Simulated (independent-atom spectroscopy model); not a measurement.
## X-ray reflectivity of TiSi₂ / Ga₂O₃ / AlAs / AlN / GaAs

Calculated: specular X-ray reflectivity by Parratt recursion with Névot-Croce roughness and Henke factors; no beam divergence or background; θ is the grazing angle of incidence, not 2θ. Photon energy 6930.3 eV; layers from the top.

| layer | density (g/cm³) | thickness (nm) | roughness of its top (nm) |
| --- | --- | --- | --- |
| TiSi₂ | 3.77 | 3.34 | 0.51 |
| Ga₂O₃ | 5.09 | 4.49 | 0.37 |
| AlAs | 3.49 | 17.1 | 0.76 |
| AlN | 3.04 | 5.54 | 0.86 |
| GaAs | 5.32 | substrate | 0.83 |

```csv
θ (°),log₁₀ R
0.09,-0.01
0.13,-0.02
0.17,-0.03
0.21,-0.04
0.25,-0.05
0.29,-0.09
0.33,-0.63
0.37,-0.48
0.41,-1.15
0.45,-0.90
0.49,-1.24
0.53,-1.99
0.57,-1.89
0.61,-1.92
0.65,-2.52
0.69,-4.26
0.73,-2.98
0.77,-3.25
0.81,-4.20
0.85,-3.04
0.89,-2.86
0.93,-3.11
0.97,-3.37
1.01,-3.10
1.05,-3.02
1.09,-3.27
1.13,-3.68
1.17,-3.58
1.21,-3.48
1.25,-3.73
1.29,-4.21
1.33,-3.98
1.37,-3.79
1.41,-3.92
1.45,-4.16
1.49,-4.02
1.53,-3.88
1.57,-3.94
1.61,-4.14
1.65,-4.20
1.69,-4.14
1.73,-4.21
1.77,-4.43
1.81,-4.63
1.85,-4.65
1.89,-4.72
1.93,-4.98
1.97,-5.29
2.01,-5.29
2.05,-5.30
```

The reflectivity stays below one half from 0.33° on. Away from its ends the grid shows 10 minima deeper than 0.02 in log₁₀ R, and log₁₀ R is -5.3 at 2.05°.
